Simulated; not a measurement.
An input:

Input:
```yaml
crystal:
  lattice:
    - [-2.1246806374, 2.1246806374, 5.0871496858]
    - [2.1246806374, -2.1246806374, 5.0871496858]
    - [2.1246806374, 2.1246806374, -5.0871496858]
  atoms:
    - { symbol: Y, position: [0.0, 0.0, 0.0] }
    - { symbol: Si, position: [0.387483037, 0.387483037, 0.0] }
    - { symbol: Si, position: [0.612516963, 0.612516963, 0.0] }
    - { symbol: Au, position: [0.25, 0.75, 0.5] }
    - { symbol: Au, position: [0.75, 0.25, 0.5] }
kpoints:
  mp_grid: { grid: [14, 14, 14] }
hamiltonian:
  xc: r2scan
  pseudopotentials: { kind: paw }
scf:
  occupations: { method: gaussian, width: 0.05 }
relax:
  f_tol: 0.01
  max_steps: 60
  cell: { stress_tol: 0.015 }
output: { eigenvalues: true }
```

Problem. How many symmetry operations and irreducible k-points will the run report?

Solution. 16 operations, 244 of 2744 k-points.

Problem. With a cutoff of 500 eV, how many plane waves at Γ?

Solution. 2323.

It took around 4 core-minutes (rough) on shared server cores.

Space group I4/mmm. The first step of the workflow began from a Materials Project structure, measured or hypothetical; the Crystallography Open Database copy checked does not list it. Its standing as an ambient phase is unchecked. The r²SCAN relaxation kept the symmetry of its start; its stability against distortions is not shown here. No spin polarisation was allowed. Scalar-relativistic: spin–orbit coupling is off unless named, which matters more the heavier the elements.

Potentials: the later of the program's two PAW sets.

The program is a plane-wave DFT code.
